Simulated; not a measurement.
LaScHO$_{2}$ in space group P4/mmm (No. 123; La on 1d, Sc on 1a, O on 2f, H on 1b) under volume change, DFT-r²SCAN with PAW potentials, shape and atoms relaxed at each volume.

```json
[
 {"V (Å³/atom)": "11.663", "E − E(relaxed) (meV/atom)": "50.0", "P (GPa)": "15.10"},
 {"V (Å³/atom)": "12.048", "E − E(relaxed) (meV/atom)": "[?]", "P (GPa)": "[?]"},
 {"V (Å³/atom)": "12.432", "E − E(relaxed) (meV/atom)": "5.0", "P (GPa)": "4.25"},
 {"V (Å³/atom)": "12.817", "E − E(relaxed) (meV/atom)": "0.0", "P (GPa)": "0.00"},
 {"V (Å³/atom)": "13.201", "E − E(relaxed) (meV/atom)": "4.5", "P (GPa)": "-3.62"},
 {"V (Å³/atom)": "13.586", "E − E(relaxed) (meV/atom)": "16.9", "P (GPa)": "-6.70"},
 {"V (Å³/atom)": "13.970", "E − E(relaxed) (meV/atom)": "[?]", "P (GPa)": "[?]"}
]
```

Task: Fill in the missing entries.

Result: 
- 13.970, E − E(relaxed) (meV/atom): 36.3
- 13.970, P (GPa): -9.33
- 12.048, E − E(relaxed) (meV/atom): 21.0
- 12.048, P (GPa): 9.24

Task: What does a third-order Birch–Murnaghan fit give for V₀, B₀ and B′?

Result: V₀ = 12.82 Å³/atom, B₀ = 130 GPa, B′ = 4.3.

The start of the workflow was typed in or built on a structure type; neither database checked (COD, Materials Project) lists it. Whether it is the stable phase at ambient conditions was not checked. The r²SCAN relaxation kept the symmetry of its start; whether a distortion lowers the energy is not shown. The run is not spin-polarised. Scalar-relativistic: spin–orbit coupling is off unless named, which matters more the heavier the elements.

Potentials: the earlier of the program's two PAW sets. The files were generated under PBE; for other functionals the program regenerates the frozen cores, and for LDA and PBEsol the local potential too.
